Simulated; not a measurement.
## Is this AlTlS3 stable against decomposition?

Theory: DFT PBE, scalar-relativistic, plane waves, PAW. Settings: cutoff 420 eV, Γ-centred meshes spaced at most about 0.3 Å⁻¹ (2π included), Gaussian smearing. No spin polarisation.

The zero of energy is the elements' standard structures at the same level; no fitted shifts are applied.

These are static total energies at zero pressure. Weakly bound directions are ill-defined at this level, which has no dispersion term (AlTlS3 P3m1). These runs have no spin–orbit coupling, which can matter for Tl. The reference form of S is held partly by dispersion forces, which this level lacks.


The candidate was reached from: Mg3BiSb type (P3m1).

```cif
data_structure
_symmetry_space_group_name_H-M 'P3m1'
_symmetry_Int_Tables_number 156
_cell_length_a 3.7135
_cell_length_b 3.7135
_cell_length_c 10.0966
_cell_angle_alpha 90.000
_cell_angle_beta 90.000
_cell_angle_gamma 120.000
_cell_volume 120.58
loop_
_atom_site_label
_atom_site_type_symbol
_atom_site_symmetry_multiplicity
_atom_site_Wyckoff_symbol
_atom_site_fract_x
_atom_site_fract_y
_atom_site_fract_z
_atom_site_occupancy
Al1 Al 1 a 0.00000 0.00000 0.17814 1
Tl1 Tl 1 c 0.66667 0.33333 0.82792 1
S1 S 1 b 0.33333 0.66667 0.02346 1
S2 S 1 c 0.66667 0.33333 0.28249 1
S3 S 1 a 0.00000 0.00000 0.68799 1
```

The lowest competing mixture at this composition:

```csv
phase,space group,source,share of atoms,ΔE_f (eV/atom)
S,-,element,0.2000,-0.0011
AlTlS2,C2/c (No. 15),Materials Project,0.8000,-0.900
```

The lowest database cell of S (-0.0011) lies slightly below the reference, hence the non-zero entry.

Problem. What are the hull's energy here, the candidate's formation energy and its margin?

Solution. The hull lies at -0.720 eV/atom, the weighted sum of the last column. The candidate has -0.443 eV/atom, which is at least 0.28 eV/atom above it. The candidate matches no cell in the subsets of the Crystallography Open Database and the Materials Project at hand. A phase this far over the hull is unlikely to be made. Shaken at random and relaxed again it fell by 53 meV/atom, so it probably isn't a firm minimum.
